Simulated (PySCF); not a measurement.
## What different calculations give for C4H9FSi (SMILES F[SiH]1CCCC1)

**Molecular properties.** Dipole moment: 1.90 D (PBE/def2-TZVP, PySCF) [1]. Dipole moment: 1.96 D (PBE0/def2-TZVP, PySCF) [1]. Highest occupied level: -6.82 eV (PBE/def2-TZVP, PySCF) [1]. Highest occupied level: -8.12 eV (PBE0/def2-TZVP, PySCF) [1]. Mean static polarisability: 71.2 bohr³ (PBE/def2-TZVP, PySCF) [1]. Mean static polarisability: 68.7 bohr³ (PBE0/def2-TZVP, PySCF) [1]. Orbital gap: 6.58 eV (PBE/def2-TZVP, PySCF) [1]. Orbital gap: 8.76 eV (PBE0/def2-TZVP, PySCF) [1].

[1] gas phase, geometry B3LYP-D3(BJ)/def2-SVP.

Levels differ between rows, so values are not all on one footing.
